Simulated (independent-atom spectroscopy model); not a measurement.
## Microprobe k-ratios of In₄Se₃

Material: In₄Se₃, density 5.778 g/cm³ (from a DFT-relaxed cell). Simulated microprobe data: single-scattering Monte Carlo (8000 tracks, Dirac elastic cross sections, Joy-Luo stopping), k-ratios against notional pure-element standards, absorption on the way out, no fluorescence or Coster-Kronig feeding. H to Be give no line.

Beam 20 keV at normal incidence, take-off angle 40°.

| line | mass share (%) | k-ratio | k / mass fraction | escaping fraction | mean depth (nm) |
| --- | --- | --- | --- | --- | --- |
| In Lα | 66.0 | 0.622 | 0.94 | 0.79 | 460 |
| Se Lα | 34.0 | 0.201 | 0.59 | 0.37 | 500 |

Run: 0.76 s of CPU time on 1 thread of Intel(R) Xeon(R) Processor @ 2.60GHz (shared host), peak memory 0.87 GiB. The time includes the standards where they had not yet been cached.
